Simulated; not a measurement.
# Calculated with an electronic-structure code: LaSi$_{2}$B$_{2}$, settings compared

Run with:

```bash
dft run input.yaml --threads 1 --pin off --max-ram 2560MiB --backend cpu --events-out ev --progress --plain --runs-dir out
```

input.yaml:

```yaml
crystal:
  lattice:
    - [5.945382, 0.0, 0.0]
    - [0.0, 5.945382, 0.0]
    - [0.0, 0.0, 4.356902]
  atoms:
    - { symbol: La, position: [0.0, 0.0, 0.0] }
    - { symbol: La, position: [0.5, 0.5, 0.0] }
    - { symbol: Si, position: [0.3613, 0.8613, 0.5] }
    - { symbol: Si, position: [0.1387, 0.3613, 0.5] }
    - { symbol: Si, position: [0.6387, 0.1387, 0.5] }
    - { symbol: Si, position: [0.8613, 0.6387, 0.5] }
    - { symbol: B, position: [0.1601, 0.6601, 0.5] }
    - { symbol: B, position: [0.3399, 0.1601, 0.5] }
    - { symbol: B, position: [0.8399, 0.3399, 0.5] }
    - { symbol: B, position: [0.6601, 0.8399, 0.5] }
  symmetry: { tolerance: 0.0003 }
kpoints:
  mp_grid: { grid: [3, 3, 4], shift: [0, 0, 0] }
magnetization:
  spin_polarized: false
scf:
  occupations: { method: methfessel_paxton, width: 0.2374 }
hamiltonian:
  pseudopotentials: { kind: paw }
  xc: pbe
basis:
  ecutwfc: 420
output:
  forces: true
  stress: true
  eigenvalues: true
```

Origin of the cell: a known structure type with other elements, at an estimated volume, so it need not be a known compound.

Output of this run (shortened):

```
SCF iter   1: F=—  HF=-15663.057956 eV  Δρ=8.45e-3  dr2=2.49e-1
SCF iter   2: F=—  HF=-15662.993833 eV  S|Δr|=    0.00e0  Δρ=2.65e-3  dr2=1.88e-2  defer=30
SCF iter   3: F=—  HF=-15662.989966 eV  S|Δr|=    0.00e0  Δρ=1.08e-3  dr2=2.34e-3  defer=30
SCF iter   4: F=—  HF=-15662.989664 eV  S|Δr|=    0.00e0  Δρ=1.60e-4  dr2=6.53e-5  defer=30
SCF iter   5: F=—  HF=-15662.989517 eV  S|Δr|=    0.00e0  Δρ=6.16e-5  dr2=1.13e-5  defer=30
SCF iter   6: F=—  HF=-15662.989516 eV  S|Δr|=    0.00e0  Δρ=1.54e-5  dr2=5.07e-7  defer=30
SCF iter   7: F=-15662.989516 eV  HF=-15662.989516 eV  S|Δr|=    0.00e0  Δρ=3.03e-6  dr2=1.70e-8
SCF 1 converged in 7 iterations: F = -15662.989516 eV  dr2 = 1.70e-8
SCF converged after 7 iterations
Stability not checked: this state was not tested for a lower state beside it, because cold or Methfessel-Paxton smearing, or corrected tetrahedra, fill the levels in a way that the test cannot read (fill_not_monotonic; […]
Free energy (F): -15662.989516 eV
Harris-Foulkes:  -15662.989516 eV  (|F-HF|=1.52e-8)
Internal energy: -15662.989930 eV  (E = F + TS)
E sigma→0 (E₀):  -15662.989620 eV
Entropy (-TS):   0.000414 eV (0.041 meV/atom)
Fermi energy:    10.555017 eV
--- Per-component energies (eV) ---
  E_band       = 26.761248
  E_kinetic    = 792.091213
  E_local      = -903.277333  (includes V_loc(G=0)·N_el)
  E_nonlocal   = 359.986784
  E_hartree    = 294.550947
  E_xc         = -646.496033
  E_vxc        = -658.311592  (∫ρ·V_xc dr)
  E_paw        = -13204.023219  (= ΣΔE_a)
  E_vpaw       = -152.828018  (= ΣTr[D̂ρ^β])
  E_aug_tail   = 0.000009  (compensation charges beyond the density's cutoff)
  E_ewald      = -2355.822299
  E_smearing   = 0.000414  (= −TS)
  Σ components = -15662.989516   (vs F -15662.989516, Δ=0.00e0)
--- Forces (eV/Å), atoms counted from 1 ---
  atom   1  La     0.000000     0.000000     0.000000
[… 4 lines left out …]
  atom   6  Si     0.376147    -0.376147     0.000000
  atom   7  B      0.517019     0.517019     0.000000
  atom   8  B     -0.517019     0.517019     0.000000
  atom   9  B     -0.517019    -0.517019     0.000000
  atom  10  B      0.517019    -0.517019     0.000000
  max |Σ_I F_I| component: 2.22e-16 eV/Å
--- Stress (GPa, compression-positive) ---
       57.514990       0.000000       0.000000
        0.000000      57.514990       0.000000
        0.000000       0.000000      -6.497516
  P = ⅓ Tr σ = 36.1775 GPa (361.775 kbar)
```

The same input was run again with these changes:

1. `kpoints.mp_grid.grid` [3, 3, 4] → [2, 2, 2]; `scf.mixing.preconditioner` default → local_kerker; `scf.lower_state_search` default → standard
2. `scf.occupations.width` 0.2374 → default; `scf.occupations.method` methfessel_paxton → tetrahedron
3. `scf.mixing.preconditioner` default → ldos; `hamiltonian.xc` pbe → lda
4. `scf.max_iter` default → 5

| run | end | SCF iterations | P (GPa) | max force component (eV/Å) | moment (μB) | ΔE(σ→0) (meV/atom) |
| --- | --- | --- | --- | --- | --- | --- |
| base | converged | 7 | 36.18 | 0.517 | – | 0 |
| 1 | converged | 6 | 35.91 | 0.615 | – | -8.08 |
| 2 | converged | 7 | 36.15 | 0.526 | – | -0.61 |
| 3 | converged | 7 | 30.03 | 0.491 | – | – |
| 4 | SCF not converged | 5 | – | – | – | – |

Energies are compared only where functional, datasets, charge and starting cell are the same.

Not properties of the system: run 1 (too coarse or loose: `kpoints.mp_grid.grid` = [2, 2, 2]).

Caveats of the base run: no spin-orbit coupling, though heavy elements are present; the given cell is far from equilibrium, with atoms too close or a volume far off; the k mesh is coarse if the cell is a metal; wide smearing.

Run 2: forces and stress under tetrahedra may miss the slope of the energy.

The base run ran for 4.5 s on 1 thread of Arm Neoverse V1 (shared host), peak memory 0.39 GiB, from the program's own first density.
